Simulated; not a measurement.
SiO2:
```cif
data_O8Si4
_chemical_formula_sum 'Si4 O8'
_space_group_name_H-M_alt 'P43212'
_space_group_IT_number 96
_space_group_name_Hall 'P 4nw 2abw'
_cell_length_a 5.02842
_cell_length_b 5.02842
_cell_length_c 7.01050
_cell_angle_alpha 90.000
_cell_angle_beta 90.000
_cell_angle_gamma 90.000
loop_
_atom_site_label
_atom_site_type_symbol
_atom_site_symmetry_multiplicity
_atom_site_Wyckoff_symbol
_atom_site_fract_x
_atom_site_fract_y
_atom_site_fract_z
_atom_site_occupancy
Si1 Si 4 a 0.20197 0.20197 0.00000 1
O1 O 8 b 0.39815 0.26040 0.17830 1
```

Relaxed at zero pressure with the unnamed program at the PBEsol level (PAW).

### Question
The volume is raised by 3 % and shape and atoms relax at that volume. What pressure results, and how do the axes share the change?

### Answer
-0.4 GPa; a 0.9 %, b 0.9 %, c 1.2 %; the energy rises by less than 1 meV/atom.

### Question
The gap sampled on the k-mesh is 5.57 eV before. And after?

### Answer
5.54 eV.

### Question
Give the new structure.

### Answer

Space group P4₃2₁2 (No. 96); a = b = 5.072 Å, c = 7.096 Å, α = β = γ = 90.00°

```
atom  site  symmetry       x       y       z
----  ----  --------  ------  ------  ------
Si      4a       ..2  0.2072  0.2072  0.0000
O       8b         1  0.4087  0.2583  0.1731
```

The phase is kept; no other phase was compared at this pressure.

Space group P4_32_12. The workflow started from a Materials Project entry (that database holds measured and hypothetical structures alike); the Crystallography Open Database files this formula in space group No. 96, but the cells were not matched. It is α-cristobalite, here as the mirror image of the form in space group No. 92, with the same energy; the phase stable at ambient conditions is α-quartz (space group No. 152 or 154). The cell was relaxed with PBEsol under the symmetry of its start; its stability against distortions is not shown here.

Potentials: the earlier of the program's two PAW sets. The files were generated under PBE; for other functionals the program regenerates the frozen cores, and for LDA and PBEsol the local potential too.
